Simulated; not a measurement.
InCu2: balancing the decomposition

Level of theory: DFT PBE, scalar-relativistic, plane waves, PAW. Settings: cutoff 420 eV, Γ-centred meshes spaced at most about 0.3 Å⁻¹, and about 0.25 Å⁻¹ or finer for metals (2π included), Gaussian smearing. No spin polarisation.

Formation energies are uncorrected and refer to the elements' standard structures at the same level.

All energies are static (0 K, no zero-point motion).

A trial structure of InCu2 (reached from: random cell; relaxed: space group P6/mmm (No. 191), a = 4.806 Å, c = 8.175 Å) has a formation energy of 0.485 eV/atom. At its composition the lowest mixture among the elements and 4 reference phases computed alike (known compounds that weren't computed, and may change it: In4Cu9) consists of these:

| phase | source | ΔE_f (eV/atom) |
| --- | --- | --- |
| In3Cu7 (P-1) | Materials Project | -0.010 |
| In7Cu10 (C2/m) | Materials Project | -0.012 |

Problem. Write the balanced decomposition and find its energy per atom, per formula unit and per mole of formula units.

Solution. Balancing In and Cu gives 19 InCu2 → 4 In3Cu7 + In7Cu10. The left side holds 57 atoms, and the products take 40/57 (In3Cu7) and 17/57 (In7Cu10) of them. The mixture therefore lies at 40/57 × (-0.010) + 17/57 × (-0.012) = -0.011 eV/atom. The reaction energy is -0.011 − (0.485) = -0.496 eV/atom. Times 3 atoms that is -1.488 eV per InCu2, and times 96.485 it is -144 kJ per mole of InCu2. Decomposition is downhill, so the trial structure is unstable against this mixture.
